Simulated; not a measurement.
Formation energies at 0 K from plane-wave PAW PBE, against the elements in the same set-up, with no fitted corrections:

```json
[
 {"phase": "SiO2, P4_12_12 (Si on 4a, O on 8b)", "ΔH_f (eV/atom)": "-2.766"},
 {"phase": "HfSi, CsCl type", "ΔH_f (eV/atom)": "-0.242"},
 {"phase": "HfSi2, P6/mmm (Hf on 1a, Si on 2d)", "ΔH_f (eV/atom)": "-0.152"},
 {"phase": "HfO2, P2_1/c (Hf on 4e, O on 4e, O on 4e)", "ΔH_f (eV/atom)": "-3.440"},
 {"phase": "Hf6O, P-31m (Hf on 6k, O on 1a)", "ΔH_f (eV/atom)": "-0.771"}
]
```

Question: Is HfSiO4, I4_1/amd (Hf on 4a, Si on 4b, O on 16h) stable against these phases and the elements? Estimate its formation energy too.

Answer: Its ΔH_f is -3.119 eV/atom. The lowest competing mixture is 0.50 SiO2 + 0.50 HfO2 (fractions of atoms) at -3.103 eV/atom, so it lies 16 meV/atom below it and is stable within this set. The full set behind this holds at least three quarters of the ordered compounds of these elements in the selection from the Crystallography Open Database that was checked; others could change the result.

Constructed cells (a structure type filled with these elements, in neither database checked): HfSi, CsCl type; HfSi2, P6/mmm (Hf on 1a, Si on 2d). Typed or built starts, not in the databases checked: Hf6O, P-31m (Hf on 6k, O on 1a). All cells were relaxed under the symmetry of their starts (and spin orders); stability against distortions was not tested throughout. Rows with no word on spin ran without spin polarisation. Scalar-relativistic: spin–orbit coupling is off unless named, which matters more the heavier the elements.

Potentials: the earlier of the program's two PAW sets.

Formation energies count from the lowest solids of the elements computed at the same level, not from gases.
